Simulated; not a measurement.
One crystal and one scan (frozen-phonon scan) at two levels, PBE (plane waves to 420 eV, PAW, scalar-relativistic) and LDA (plane waves to 420 eV, PAW, scalar-relativistic), each from its own relaxed cell and on its own mesh. The cell shown is that of PBE.

MgTl (CsCl type)

```
CELL_PARAMETERS angstrom
      7.38520     0.00000     0.00000
      3.69260     3.69260     0.00000
      3.69260     0.00000     3.69260
ATOMIC_POSITIONS crystal
  Mg 0.00000 0.00000 0.00000
  Mg 0.50000 0.00000 0.00000
  Tl 0.75000 0.50000 0.50000
  Tl 0.25000 0.50000 0.50000
```

The atoms are displaced by Q × the pattern below (from a DFPT mode at R = (0.5, 0.5, 0.5), largest move 1; Q in Å), at fixed cell. It is one choice among 3 degenerate patterns. (q is in reciprocal vectors of the primitive cell; the cell shown is doubled to hold the pattern.)

```
atom      x      y       z
----  -----  -----  ------
Tl3   0.000  0.000   1.000
Tl4   0.000  0.000  -1.000
```

Atoms not listed stay in place.

MgTl was relaxed with its symmetry unable to fall. Spin-orbit coupling is left out, though Tl is heavy. With partly filled bands, energies and forces of such displacements shift with the k mesh and the smearing. Both scans cover Q from -0.180 to 0.180 Å.

ΔE (meV/cell), each from the undisplaced structure of its own level:

```tsv
Q (Å)	PBE	LDA
-0.180	82	withheld
-0.150	56	61
-0.120	35	37
-0.090	19	20
-0.060	8	9
-0.030	2	2
0.000	0	0
0.030	2	2
0.060	8	9
0.090	19	20
0.120	35	37
0.150	56	61
0.180	82	withheld
```

Task: Estimate the LDA value at 0.180 from the PBE value there and the ratio of the two levels in the two nearest given rows on that side of the minimum.

Result: At 0.150 and 0.120 the ratio LDA/PBE averages 1.073, which gives 1.073 × 82 = 88 meV/cell. The calculation gives 91 meV/cell, +11.0 % against PBE.

(A displaced cell: forces are minus the slopes of the energy, force constants its curvatures, and phonons follow from these.)
